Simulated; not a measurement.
In$_{3}$Ru:
```
CELL_PARAMETERS angstrom
      6.98272     0.00000     0.00000
      0.00000     6.98272     0.00000
      0.00000     0.00000     7.23551
ATOMIC_POSITIONS crystal
  In 0.15627 0.15627 0.26265
  In 0.84373 0.84373 0.73735
  In 0.34373 0.65627 0.76265
  In 0.65627 0.34373 0.23735
  In 0.84373 0.84373 0.26265
  In 0.15627 0.15627 0.73735
  In 0.65627 0.34373 0.76265
  In 0.34373 0.65627 0.23735
  In 0.50000 0.00000 0.00000
  In 0.50000 0.00000 0.50000
  In 0.00000 0.50000 0.50000
  In 0.00000 0.50000 0.00000
  Ru 0.65391 0.65391 0.00000
  Ru 0.34609 0.34609 0.00000
  Ru 0.84609 0.15391 0.50000
  Ru 0.15391 0.84609 0.50000
```

Relaxed with PBEsol. Special points in fractions of this cell's reciprocal vectors: Γ (0.000, 0.000, 0.000); X (0.000, 0.500, 0.000); M (0.500, 0.500, 0.000); Z (0.000, 0.000, 0.500); R (0.000, 0.500, 0.500); A (0.500, 0.500, 0.500).

**Question.** List the band energies nearest the valence-band maximum at these points for plane-wave PAW PBEsol.

**Answer.** In eV from the valence-band maximum; about four levels below and three above (degenerate sets whole), none deeper than 8.9 eV; points with the same levels are listed once.

| k | below | above |
|---|---|---|
| Γ | -0.56 -0.54 -0.49 -0.49 | 0.50 0.54 0.55 0.55 |
| X | -0.62 -0.62 -0.54 -0.54 | 0.50 0.50 1.21 1.21 |
| M | -0.82 -0.82 -0.26 -0.26 | 0.34 0.34 1.71 1.71 |
| Z | -0.78 -0.78 -0.66 -0.66 | 0.26 0.26 1.38 1.38 1.38 1.38 |
| R | -0.83 -0.83 -0.29 -0.29 | 0.56 0.56 1.09 1.09 |
| A | -0.12 -0.12 -0.07 -0.07 | 0.71 0.71 1.52 1.52 |

Space group P4_2/mnm. The first step of the workflow began from a Materials Project structure, measured or hypothetical; the Crystallography Open Database copy checked does not list it. Whether it is the stable phase at ambient conditions was not checked. The PBEsol relaxation kept the symmetry of its start; whether a distortion lowers the energy is not shown. No spin polarisation was allowed. Spin–orbit coupling is left out wherever it is not named.

Potentials: the later of the program's two PAW sets.
